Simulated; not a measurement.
PbS (rock salt, Fm-3m) at seven volumes, DFT-LDA with PAW potentials, shape and atoms relaxed at each. One row is withheld.

| V (Å³/atom) | P (GPa) |
|---|---|
| 22.711 | 7.45 |
| 23.459 | 4.56 |
| 24.208 | ? |
| 24.957 | 0.00 |
| 25.705 | -1.80 |
| 26.454 | -3.33 |
| 27.203 | -4.64 |

Question: Fit the shown pressures and predict the withheld one.

Answer: P = (3/2)B₀(x^(7/2) − x^(5/2))[1 + (3/4)(B′ − 4)(x − 1)] with x = (V₀/V)^(2/3). Least squares on the six rows gives V₀ = 24.955 Å³/atom, B₀ = 64.6 GPa, B′ = 4.26. At V = 24.208, x = 1.0205 and P = 2.09 GPa. The run itself gave 2.10 GPa.

The LDA relaxation kept the symmetry of its start. Scalar-relativistic: spin–orbit coupling is off unless named, which matters more the heavier the elements.

Potentials: the earlier of the program's two PAW sets. The files were generated under PBE; for other functionals the program regenerates the frozen cores, and for LDA and PBEsol the local potential too.
